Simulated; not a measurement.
**Profile along the Co–Co line in hypothetical Co (simple cubic)**

hypothetical Co (simple cubic)

```xyz
1
Lattice="2.3407 0.0000 0.0000 0.0000 2.3407 0.0000 0.0000 0.0000 2.3407" Properties=species:S:1:pos:R:3 pbc="T T T"
Co     0.0000     0.0000     0.0000
```

Fields along a shortest Co–Co line of a {100} plane (2.34 Å), from Co to Co, interpolated on the slice's grid (step about 0.1 Å). These are PBE (plane waves to 420 eV, PAW, scalar-relativistic) values and carry that method's errors. k mesh 20×20×20. Inside the PAW spheres the values are not all-electron values, and peaks at nuclei hang on which shells count as valence. Co was placed on the given prototype; in this space group it isn't among the measured cells at hand, so it is a hypothetical phase, unless it forms under other conditions; the measured ambient cells at hand have space group No. 194 or 225. Co was relaxed with its symmetry unable to fall. Relaxed Co ends ferromagnetic. The magnetic order is the one the run started from; other orders were not tried.

| distance from Co (Å) | valence electron density (e/Å³) | spin density, up minus down (e/Å³) | electron localisation function | ELF of the up spins | ELF of the down spins |
|---|---|---|---|---|---|
| 0.00 | 57.22 | 8.40 | x | x | x |
| 0.12 | 49.84 | 7.17 | x | x | x |
| 0.23 | 33.76 | 4.52 | x | x | x |
| 0.35 | 18.52 | 2.12 | x | x | x |
| 0.47 | 8.94 | 0.80 | x | x | x |
| 0.58 | 4.16 | 0.30 | 0.45 | 0.41 | 0.51 |
| 0.70 | 2.00 | 0.12 | 0.30 | 0.28 | 0.33 |
| 0.82 | 1.03 | 0.06 | 0.23 | 0.22 | 0.25 |
| 0.94 | 0.61 | 0.02 | 0.21 | 0.19 | 0.23 |
| 1.05 | 0.45 | 0.00 | 0.22 | 0.18 | 0.27 |
| 1.17 | 0.41 | 0.00 | 0.24 | 0.19 | 0.30 |
| 1.29 | 0.45 | 0.00 | 0.22 | 0.18 | 0.27 |
| 1.40 | 0.61 | 0.02 | 0.21 | 0.19 | 0.23 |
| 1.52 | 1.03 | 0.06 | 0.23 | 0.22 | 0.25 |
| 1.64 | 2.00 | 0.12 | 0.30 | 0.28 | 0.33 |
| 1.75 | 4.16 | 0.30 | 0.45 | 0.41 | 0.51 |
| 1.87 | 8.94 | 0.80 | x | x | x |
| 1.99 | 18.52 | 2.12 | x | x | x |
| 2.11 | 33.76 | 4.52 | x | x | x |
| 2.22 | 49.84 | 7.17 | x | x | x |
| 2.34 | 57.22 | 8.40 | x | x | x |

x: too close to a nucleus for the ELF to mean much.

Density on the Co–Co line (2.34 Å) at its midpoint: 0.41 e/Å³. ELF at that point: 0.24.
